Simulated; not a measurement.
Input file:

```yaml
crystal:
  lattice:
    - [-2.083091737, 2.083091737, 4.7314684742]
    - [2.083091737, -2.083091737, 4.7314684742]
    - [2.083091737, 2.083091737, -4.7314684742]
  atoms:
    - { symbol: Li, position: [0.75, 0.25, 0.5] }
    - { symbol: Li, position: [0.25, 0.75, 0.5] }
    - { symbol: Li, position: [0.5, 0.5, 0.0] }
    - { symbol: Sc, position: [0.0, 0.0, 0.0] }
basis:
  ecutwfc: 420
kpoints:
  mp_grid: { grid: [14, 14, 14] }
hamiltonian:
  xc: pbesol
scf:
  occupations: { method: gaussian, width: 0.1 }
output:
  forces: true
  stress: true
  eigenvalues: true
```

Command:
```bash
dft run input.yaml --threads 1 --pin off --max-ram 1331MiB --backend cpu --events-out ev --progress --plain --runs-dir out
```

All numbers below come from an electronic-structure code, DFT PBEsol, scalar-relativistic, plane waves, PAW.

Part of what the program printed, abridged (final results; tables in files aren't shown):

```
SCF 1 converged in 7 iterations: F = -2719.452943 eV  dr2 = 6.62e-9
SCF converged after 7 iterations
Free energy (F): -2719.452943 eV
Harris-Foulkes:  -2719.452943 eV  (|F-HF|=2.19e-9)
Internal energy: -2719.434071 eV  (E = F + TS)
E sigma→0 (E₀):  -2719.443507 eV
Entropy (-TS):   -0.018872 eV (-4.718 meV/atom)
Fermi energy:    3.536565 eV
--- Per-component energies (eV) ---
  E_band       = -482.689062
  E_kinetic    = 322.522795
  E_local      = -1458.764769  (includes V_loc(G=0)·N_el)
  E_nonlocal   = -14.595604
  E_hartree    = 492.205134
  E_xc         = -131.994242
  E_vxc        = -165.597692  (∫ρ·V_xc dr)
  E_paw        = -990.795173  (= ΣΔE_a)
  E_vpaw       = -150.662055  (= ΣTr[D̂ρ^β])
  E_aug_tail   = 0.000079  (compensation charges beyond the density's cutoff)
  E_ewald      = -938.141316
  E_core_change = 0.129025  (= ΣΔE_core)
  E_smearing   = -0.018872  (= −TS)
--- Forces (eV/Å), atoms counted from 1 ---
  atom   1  Li     0.00000000     0.00000000     0.00000000
  atom   2  Li     0.00000000     0.00000000     0.00000000
  atom   3  Li     0.00000000     0.00000000     0.00000000
  atom   4  Sc     0.00000000     0.00000000     0.00000000
--- Stress (GPa, compression-positive) ---
       -0.139748       0.000000       0.000000
        0.000000      -0.139748       0.000000
        0.000000       0.000000      -1.034149
  P = ⅓ Tr σ = -0.4379 GPa (-4.379 kbar)
--- Band table (eV; the first three rows and the last of 244) ---
  k-point 0: bands = ["-46.6658", "-41.8376", "-41.8177", "-41.5996", "-25.4416", "-25.3103", "-25.3103", "-0.5660", "3.5684", "3.7165", "4.1944", "4.2135", "4.2135", "5.0355"]
  k-point 1: bands = ["-46.6657", "-41.8371", "-41.8182", "-41.5996", "-25.4414", "-25.3110", "-25.3109", "-0.4893", "3.5577", "3.7430", "3.8898", "4.1756", "4.5794", "4.9165"]
  k-point 2: bands = ["-46.6655", "-41.8357", "-41.8195", "-41.5996", "-25.4411", "-25.3129", "-25.3127", "-0.2606", "3.5344", "3.6569", "3.8141", "4.0725", "4.6268", "4.9501"]
  k-point 243: bands = ["-46.6657", "-41.8375", "-41.8177", "-41.5998", "-25.4418", "-25.3104", "-25.3104", "0.4622", "1.2805", "3.6409", "4.3563", "4.7782", "4.7782", "5.0599"]
```

The run converged.

Spin polarisation was left out, and a magnetic state may lie lower.

Cost: the PBEsol single point behind this (4 atoms in its input) took 11 s of wall time on one thread (processor not recorded). The program was a development build.
